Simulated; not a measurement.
hypothetical TaGe₂ (fluorite)

```xyz
3
Lattice="0.0000 3.0945 3.0945 3.0945 0.0000 3.0945 3.0945 3.0945 0.0000" Properties=species:S:1:pos:R:3 pbc="T T T"
Ta     0.0000     0.0000     0.0000
Ge     1.5472     1.5472     1.5472
Ge     4.6417     4.6417     4.6417
```

The slice is a {100} plane (indices of the conventional cell) through the point (0.750, 0.750, 0.750) (fractional), spanned by u = [100] and v = [0 1 -1] in vectors of this cell: u (4.38 Å) and v (4.38 Å, at 90° to u). It covers one period; positions are fractions (u, v).

These are PBEsol (plane waves to 420 eV, PAW, scalar-relativistic) values and carry that method's errors. k mesh 13×13×13. Inside the PAW spheres the values are not all-electron values, and peaks at nuclei hang on which shells count as valence. Spin-orbit coupling is left out, though Ta is heavy. TaGe2 is run without spin polarisation. TaGe2 was placed on the fluorite prototype; in this space group it isn't among the measured cells at hand, so it is a hypothetical phase, unless it forms under other conditions. TaGe2 was relaxed with its symmetry unable to fall.

Sketch the electrostatic potential energy of an electron, from the cell's mean on this plane as a map.


```
|xxxxxxxx26899998889999862xxxxxxx|
|xxxxxxxx36899999999999863xxxxxxx|
|xxxxxxx0478999999999998740xxxxxx|
|xxxxxxx2689999999999999862xxxxxx|
|xxxxxx157999999989999999751xxxxx|
|xxxxx14789999888788899998741xxxx|
|xxx025789999876656678999987520xx|
|22346789998764322234678999876432|
|56678999987520xxxxx0257899998766|
|788899998741xxxxxxxxx14789999888|
|89999999751xxxxxxxxxxx1579999999|
|9999999862xxxxxxxxxxxxx268999999|
|9999998740xxxxxxxxxxxxx047899999|
|999999863xxxxxxxxxxxxxxx36899999|
|889999862xxxxxxxxxxxxxxx26899998|
|889998752xxxxxxxxxxxxxxx25789998|
|889999862xxxxxxxxxxxxxxx26899998|
|999999863xxxxxxxxxxxxxxx36899999|
|9999998740xxxxxxxxxxxxx047899999|
|9999999862xxxxxxxxxxxxx268999999|
|89999999751xxxxxxxxxxx1579999999|
|788899998741xxxxxxxxx14789999888|
|56678999987520xxxxx0257899998766|
|22346789998764322234678999876432|
|xxx025789999876656678999987520xx|
|xxxxx14789999888788899998741xxxx|
|xxxxxx157999999989999999751xxxxx|
|xxxxxxx2689999999999999862xxxxxx|
|xxxxxxx0478999999999998740xxxxxx|
|xxxxxxxx36899999999999863xxxxxxx|
|xxxxxxxx26899998889999862xxxxxxx|
|xxxxxxxx25789998889998752xxxxxxx|
```
Scale: ten equal steps from 0.12 (start of '0') to 7.84 (end of '9'), in the order '0123456789'. Values: electrostatic potential energy of an electron, from the cell's mean, in eV. The map has 32 points along u (one character each, u = 0 at the left) and 32 along v (v = 0 in the bottom row). Points within 1 Å of a nucleus are blanked (x), as the pseudised field means little there. The zero, the cell's mean, hangs on the PAW cores.
